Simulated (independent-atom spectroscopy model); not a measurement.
# Simulated characterisation of Fe₁₁Mo₆C₅

Density 8.751 g/cm³ (from a DFT-relaxed cell); formula mass 1250 g/mol; mass fractions Fe 49.1 %, Mo 46.1 %, C 4.8 %.

**Core-loss edges.** Calculated core-loss signals from Born partial cross sections, each subshell integrated from its own tabulated edge; fine structure, white lines and giant resonances are missing. Listed are K, p, d and f edges from 35 to 3200 eV; where a pair is split by more than 0.35 of the window only the lower edge is given, and overlap of windows is ignored.

Conditions: 200 keV beam, collection semi-angle 20 mrad, window 200 eV.

| edge (eV) | assignment | relative intensity | cross section (b) |
| --- | --- | --- | --- |
| 36 | Mo N2,3 | 100.0 | 152000 |
| 53 | Fe M2,3 | 73.7 | 61200 |
| 228 | Mo M4,5 | 36.8 | 56000 |
| 284 | C K | 4.6 | 8440 |
| 394 | Mo M2,3 | 4.2 | 6400 |
| 707 | Fe L2,3 | 6.3 | 5190 |
| 2520 | Mo L3 | 0.11 | 161 |

**Photon attenuation.** Mixture-rule values, computed from tabulated elemental coefficients (Elam et al. 2002): photoabsorption, coherent and incoherent scattering.

```
hν (keV)  μ/ρ (cm²/g)  half-value layer (mm)  photo (%)  coherent (%)  incoherent (%)
    2.36        818.4               0.000968       99.4           0.6             0.0
      10        123.5                0.00641       98.6           1.3             0.1
      15        41.23                 0.0192       97.2           2.5             0.2
      30        16.97                 0.0467       96.9           2.3             0.7
    42.4        6.609                  0.120       94.5           3.5             1.9
    82.8        1.103                  0.718       81.6           6.9            11.6
     200       0.1893                   4.18       34.9           8.0            57.0
     356       0.1073                   7.38       11.8           4.7            83.5
     511      0.08521                   9.30        5.7           2.9            91.4
   661.7      0.07385                   10.7        3.5           2.0            94.5
```

**X-ray optical constants.** Calculated from Henke scattering factors for independent atoms, n = 1 − δ + iβ; rough below about 100 eV and near edges. The attenuation length counts photoabsorption alone, and no critical angle is given where β exceeds 0.3 δ.

```tsv
hν (eV)	δ	β	attenuation length (μm)	critical angle (°)
183.3	1.969e-02	8.465e-03	0.0636	–
676.8	1.946e-03	8.967e-04	0.163	–
1140	1.139e-03	3.856e-04	0.224	–
1260	9.500e-04	2.750e-04	0.285	2.50
1300	8.963e-04	2.470e-04	0.307	2.43
1720	5.182e-04	9.340e-05	0.614	1.84
5414.7	5.501e-05	4.071e-06	4.48	0.601
6403.8	3.874e-05	2.189e-06	7.04	0.504
6930.3	3.219e-05	1.630e-06	8.73	0.460
12398.4	1.072e-05	4.731e-07	16.8	0.265
```

The total electron density is 2.39 per Å³.

**Photoelectron survey.** Simulated without chemical shifts from Dirac-Slater cross sections, dipole angular factors and TPP-2M paths; analyser transmission is flat. The TPP-2M gap parameter is set to 0, which shortens the paths if the solid is an insulator. At this photon energy non-dipole terms are ignored and TPP-2M is extrapolated. Listed are full shells bound by more than 14 eV, with kinetic energy above 150 eV and area above 1 % of the strongest (a doublet is listed only if both partners pass the cuts on binding and kinetic energy, and then whole if its stronger partner passes 1 %); Auger lines and the 2s levels of N, O and F are left out, and shallow levels are bands in real solids.

Conditions: photon energy 9251.7 eV, 54.7° between source and analyser.

```csv
binding energy (eV),assignment,relative intensity
35.5,Mo 4p3/2,1.3
37.6,Mo 4p1/2,0.72
52.7,Fe 3p,1.8
63.2,Mo 4s,1.7
91.3,Fe 3s,3.4
227.9,Mo 3d5/2,1.2
231.1,Mo 3d3/2,0.83
394.0,Mo 3p3/2,8.5
411.6,Mo 3p1/2,4.8
506.3,Mo 3s,9.2
706.8,Fe 2p3/2,8.7
719.9,Fe 2p1/2,4.7
844.6,Fe 2s,22.0
2520.0,Mo 2p3/2,44.1
2625.0,Mo 2p1/2,24.9
2866.0,Mo 2s,39.6
7112.0,Fe 1s,100.0
```
